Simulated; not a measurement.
NbO in space group Pm-3m (No. 221; Nb on 3c, O on 3d) under volume change, PBEsol in a plane-wave PAW code, scaled uniformly.

```json
[
 {"V (Å³/atom)": "11.165", "E − E(relaxed) (meV/atom)": "96.9", "P (GPa)": "30.62"},
 {"V (Å³/atom)": "11.533", "E − E(relaxed) (meV/atom)": "40.7", "P (GPa)": "18.69"},
 {"V (Å³/atom)": "11.901", "E − E(relaxed) (meV/atom)": "___", "P (GPa)": "___"},
 {"V (Å³/atom)": "12.269", "E − E(relaxed) (meV/atom)": "0.0", "P (GPa)": "0.00"},
 {"V (Å³/atom)": "12.637", "E − E(relaxed) (meV/atom)": "8.6", "P (GPa)": "-7.30"},
 {"V (Å³/atom)": "13.005", "E − E(relaxed) (meV/atom)": "___", "P (GPa)": "___"},
 {"V (Å³/atom)": "13.373", "E − E(relaxed) (meV/atom)": "70.0", "P (GPa)": "-18.80"}
]
```

Q: Complete the blanks.

A: 
- 13.005, E − E(relaxed) (meV/atom): 32.7
- 13.005, P (GPa): -13.51
- 11.901, E − E(relaxed) (meV/atom): 9.6
- 11.901, P (GPa): 8.61

Q: What does a third-order Birch–Murnaghan fit give for V₀, B₀ and B′?

A: V₀ = 12.27 Å³/atom, B₀ = 264 GPa, B′ = 4.4.

The workflow started from an entry of the Crystallography Open Database (COD), which files this formula under 3 space groups. Its standing as an ambient phase is unchecked. The PBEsol relaxation kept the symmetry of its start; of distortions, only those at the zone centre were tested. The run is not spin-polarised.

Potentials: the later of the program's two PAW sets.
